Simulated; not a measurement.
TiSe₂ (CdI2 type)

```
TiSe2
1.0
    3.54338     0.00000     0.00000
   -1.77169     3.06865     0.00000
    0.00000     0.00000     6.07545
Ti Se
1 2
Cartesian
  0.00000   0.00000   0.00000
  0.00000   2.04577   1.52125
  1.77169   1.02288   4.55421
```

The slice is a (1 -1 0 0) plane (indices of the conventional cell) through the point (0.667, 0.333, 0.750) (fractional), spanned by u = [110] and v = [001] in vectors of this cell: u (3.54 Å) and v (6.08 Å, at 90° to u). It covers one period; positions are fractions (u, v).

All values below come from r2SCAN+rVV10 (plane waves to 500 eV, PAW, scalar-relativistic). k mesh 15×15×8. Near the nuclei the fields are pseudised (PAW); where an atom keeps semicore shells as valence, they peak there. TiSe2 is run without spin polarisation. TiSe2 was relaxed with its symmetry unable to fall.

Three fields on this plane, each scaled to ten steps between its own extremes (0 low, 9 high; the total valence density on a logarithmic scale, the potential cut 8 eV below its top; x marks points blanked near nuclei; v = 0 in the bottom row):

Map A
```
|xxxxx8643468xxxx|
|xxxxx7533357xxxx|
|xxxx864222468xxx|
|xxx87531113578xx|
|8876532000235678|
|6654321000123456|
|4332211111112233|
|1111112222211111|
|0001223444322100|
|0001345565543100|
|0012456777654210|
|0123567888765321|
|1124578999875421|
|1234678999876432|
|2235679999976532|
|2234678999876432|
|2234678999876432|
|2234567888765432|
|3334567888765433|
|4444556787655444|
|5555556777655555|
|7776666666666677|
|9988766666667889|
|xxx98765556789xx|
|xxxx986555689xxx|
|xxxxx8755578xxxx|
|xxxxx8754578xxxx|
|xxxxx8654568xxxx|
```

Map B
```
|xxxxx8621268xxxx|
|xxxxx8510158xxxx|
|xxxx984101489xxx|
|xxx98620002689xx|
|9998731000137899|
|9886300000003688|
|5531000000000135|
|1100001222100001|
|0000024565420000|
|0000246787642000|
|0001368888863100|
|0002578999875200|
|0002578999875200|
|0013688999886310|
|0013688999886310|
|0013678999876310|
|0012567777765210|
|0011344555443110|
|1111112222211111|
|2211100111001112|
|4442100000001244|
|7765310000013567|
|8887521000125788|
|xxx88520002588xx|
|xxxx874101478xxx|
|xxxxx8621268xxxx|
|xxxxx8731378xxxx|
|xxxxx8731378xxxx|
```

Map C
```
|xxxxx1688861xxxx|
|xxxxx3789873xxxx|
|xxxx058999850xxx|
|xxx05789998750xx|
|0135789999987531|
|6678899999998876|
|8899999999999998|
|9999999999999999|
|9999998888899999|
|9999887767788999|
|9999875444578999|
|9998753111357899|
|9988641000146889|
|9987630000036789|
|9887631000136788|
|8887641000146788|
|8877532000235778|
|8876531000135678|
|7775420000024577|
|7765310000013567|
|6665300000003566|
|4444310000013444|
|0013310000013310|
|xxx02220002220xx|
|xxxx023333320xxx|
|xxxxx2455542xxxx|
|xxxxx0566650xxxx|
|xxxxx0577750xxxx|
```

Question: Assign the maps to these fields: electron localisation function (ELF); valence electron density; electrostatic potential energy of an electron, from the cell's mean.

Answer: A is the valence electron density; B is the electron localisation function (ELF); C is the electrostatic potential energy of an electron, from the cell's mean.
